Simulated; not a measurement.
Question: Name crystals whose computed values (r²SCAN in a plane-wave PAW code) fall in these windows: gap (eV) 2.6 to 3.4; G_Hill (GPa) 30 to 42.

Answer: 

```tsv
crystal	gap (eV)	G_Hill (GPa)
YCuO2, R-3m (Y on 3b, Cu on 3a, O on 6c)	2.92	36.6
NaYS2, R-3m (Na on 3a, Y on 3b, S on 6c)	2.71	33.3
```
Others may fit too.

Standing as an ambient phase not checked: YCuO2, R-3m (Y on 3b, Cu on 3a, O on 6c); NaYS2, R-3m (Na on 3a, Y on 3b, S on 6c). All cells were relaxed under the symmetry of their starts (and spin orders); stability against distortions was not tested throughout. Rows with no word on spin ran without spin polarisation. Spin–orbit coupling is left out wherever it is not named.

Potentials: the later of the program's two PAW sets.
